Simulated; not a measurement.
FeNi₃ (Cu3Au type), relaxed and computed with several functionals (plane waves, PAW).

| functional | a (Å) | ΔH_f (eV/atom) | spin order and moments (μB) |
|---|---|---|---|
| r²SCAN | (withheld) | (withheld) | (withheld) |
| PBE | 3.544 | -0.09 | ferromagnetic; net 1.20 per atom; largest site about 3.0 |
| PBEsol | 3.489 | -0.08 | ferromagnetic; net 1.19 per atom; largest site about 2.9 |

**Question.** What belongs in the gaps?

**Answer.** 
- r²SCAN, a (Å): 3.514
- r²SCAN, ΔH_f (eV/atom): -0.13
- r²SCAN, spin order and moments (μB): ferromagnetic; net 1.32 per atom; largest site about 3.2

Spin orders computed, not proven ground states: FeNi3, Cu3Au type with r²SCAN ferromagnetic; FeNi3, Cu3Au type with PBE ferromagnetic; FeNi3, Cu3Au type with PBEsol ferromagnetic. All cells were relaxed under the symmetry of their starts (and spin orders); stability against distortions was not tested throughout.

Potentials: the later of the program's two PAW sets.

The program is a plane-wave DFT code.

Formation energies count from the lowest solids of the elements computed at the same level, not from gases.
